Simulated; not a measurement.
BeRh:
```
BeRh
1.0
    2.75267     0.00000     0.00000
    0.00000     2.75267     0.00000
    0.00000     0.00000     2.75267
Be Rh
1 1
Direct
  0.50000   0.50000   0.50000
  0.00000   0.00000   0.00000
```

Relaxed with PBEsol. Special points in fractions of this cell's reciprocal vectors: Γ (0.000, 0.000, 0.000); X (0.000, 0.500, 0.000); M (0.500, 0.500, 0.000); R (0.500, 0.500, 0.500).

List the band energies nearest the Fermi level at these points for plane-wave PAW PBEsol with spin–orbit coupling.

In eV from the Fermi level; about four levels below and three above (degenerate sets whole), none deeper than 8.9 eV; points with the same levels are listed once.

```tsv
k	below	above
Γ	-0.15 -0.15 -0.15 -0.15	0.12 0.12 6.52 6.52
X	-2.27 -2.27 -2.12 -2.12	0.14 0.14 2.46 2.46
M	-0.88 -0.88 -0.61 -0.61	1.25 1.25 8.17 8.17
R	-5.47 -5.47 -5.47 -5.47 -5.34 -5.34	1.34 1.34 1.34 1.34
```

Space group Pm-3m (CsCl type). The cell is a constructed one: a structure type filled with these elements; the Crystallography Open Database copy checked does not list it. Its standing as an ambient phase is unchecked. The cell was relaxed with PBEsol under the symmetry of its start; whether a distortion lowers the energy is not shown. The run is not spin-polarised.

Potentials: the earlier of the program's two PAW sets. The files were generated under PBE; for other functionals the program regenerates the frozen cores, and for LDA and PBEsol the local potential too.
